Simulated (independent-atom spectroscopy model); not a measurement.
Peak areas are calculated for a homogeneous solid (computed cross sections, dipole angular factors, TPP-2M paths, tabulated binding energies of the elements, no chemical shifts). The TPP-2M gap parameter is set to 0, which shortens the paths if the solid is an insulator. At this photon energy non-dipole terms are ignored and TPP-2M is extrapolated. Listed are full shells bound by more than 14 eV, with kinetic energy above 150 eV and area above 1 % of the strongest (a doublet is listed only if both partners pass the cuts on binding and kinetic energy, and then whole if its stronger partner passes 1 %); Auger lines and the 2s levels of N, O and F are left out, and shallow levels are bands in real solids. Conditions: photon energy 5414.7 eV, 60° between source and analyser; density 7.652 g/cm³.

Problem. Every element of the compound shows at least one peak. Which elements are present, and in what ratio?

```csv
binding energy (eV),relative intensity
21.6,2.6
23.5,2.1
23.9,1.9
24.9,1.3
32.7,4.3
42.2,2.4
69.7,2.6
83.6,10.2
137.1,4.6
226.4,23.3
237.9,17.3
400.9,28.5
463.4,15.4
484.9,13.1
493.2,9.4
532.0,14.7
563.4,13.1
714.6,33.6
756.5,18.5
884.7,19.7
1735.0,100.0
1793.0,72.8
2194.0,88.3
2469.0,42.8
2708.0,29.5
3929.0,94.5
4156.0,46.2
4465.0,26.1
```

In this model the signal per atom, relative to the largest, is 1.00 for the peak at 1735.0, 0.945 for the peak at 3929.0, 0.0419 for the peak at 532.0.

Solution. Ta₂Sn₂O₇. Assignments: 21.6 Ta 4f7/2, 23.5 Ta 4f5/2, 23.9 Sn 4d5/2, 24.9 Sn 4d3/2, 32.7 Ta 5p3/2, 42.2 Ta 5p1/2, 69.7 Ta 5s, 83.6 Sn 4p, 137.1 Sn 4s, 226.4 Ta 4d5/2, 237.9 Ta 4d3/2, 400.9 Ta 4p3/2, 463.4 Ta 4p1/2, 484.9 Sn 3d5/2, 493.2 Sn 3d3/2, 532.0 O 1s, 563.4 Ta 4s, 714.6 Sn 3p3/2, 756.5 Sn 3p1/2, 884.7 Sn 3s, 1735.0 Ta 3d5/2, 1793.0 Ta 3d3/2, 2194.0 Ta 3p3/2, 2469.0 Ta 3p1/2, 2708.0 Ta 3s, 3929.0 Sn 2p3/2, 4156.0 Sn 2p1/2, 4465.0 Sn 2s. Intensity over signal per atom gives Ta 100.0/1.00 ≈ 100, Sn 94.5/0.945 ≈ 100, O 14.7/0.0419 ≈ 350, in the ratio 2 : 2 : 7.
